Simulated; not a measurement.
# ZrSiS (space group P4/nmm): frozen-phonon scan

Relaxed ZrSiS (space group P4/nmm):

```yaml
crystal:
  lattice:
    - [3.49800, 0.00000, 0.00000]
    - [0.00000, 3.49800, 0.00000]
    - [0.00000, 0.00000, 7.97281]
  atoms:
    - { symbol: Zr, position: [0.00000, 0.50000, 0.72860] }
    - { symbol: Zr, position: [0.50000, 0.00000, 0.27140] }
    - { symbol: Si, position: [0.00000, 0.00000, 0.00000] }
    - { symbol: Si, position: [0.50000, 0.50000, 0.00000] }
    - { symbol: S, position: [0.50000, 0.00000, 0.62028] }
    - { symbol: S, position: [0.00000, 0.50000, 0.37972] }
```

A phonon eigenvector at Γ is frozen into this cell: atom i moves by Q times the vector below, so Q is the largest atomic displacement, in Å. The cell is held. It is one choice among 2 degenerate patterns.

| atom | x | y | z |
|---|---|---|---|
| Zr1 | 0.000 | 0.428 | 0.000 |
| Zr2 | 0.000 | 0.428 | 0.000 |
| Si3 | 0.000 | -0.248 | 0.000 |
| Si4 | 0.000 | -0.248 | 0.000 |
| S5 | 0.000 | -1.000 | 0.000 |
| S6 | 0.000 | -1.000 | 0.000 |

All values below come from LDA (plane waves to 420 eV, PAW, scalar-relativistic). k mesh 13×13×6 (Γ-centred), Fermi-Dirac smearing 0.05 eV. E stands for the smeared free energy. Stress and pressure are positive under compression. With partly filled bands, energies and forces of such displacements shift with the k mesh and the smearing. ZrSiS is run without spin polarisation. ZrSiS was relaxed with its symmetry unable to fall. ΔE is measured from the undisplaced structure.

```tsv
Q (Å)	ΔE (meV/cell)	−dE/dQ from forces (eV/Å)	P (GPa)
-0.180	541	6.141	3.1
-0.150	373	5.060	2.1
-0.120	237	4.003	1.4
-0.090	133	2.973	0.8
-0.060	59	1.967	0.3
-0.030	15	0.979	0.1
0.000	0	0.000	0.0
0.030	15	-0.979	0.1
0.060	59	-1.967	0.3
0.090	133	-2.973	0.8
0.120	237	-4.003	1.4
0.150	373	-5.060	2.1
0.180	541	-6.141	3.1
```

Key numbers:

```
Quantity                                                                                                              Value
-----------------------------------------------------------  --------------------------------------------------------------
Energy at Q = 0.180 Å                                                                                          541 meV/cell
Space group of the distorted cell                                                      Pmn2_1 (No. 31), lowered from P4/nmm
Symmetry of the curve                                                                         even: the same for both signs
Shape of the curve                                           a single well with its minimum at or next to zero displacement
Harmonic wavenumber from the curvature (finite differences)                                                        296 cm⁻¹
Wavenumber by perturbation theory (DFPT, on another k mesh)                                                        296 cm⁻¹
```

(For displaced atoms, the force is minus the slope of the energy, and its curvature is a force constant, which sets phonon frequencies.)
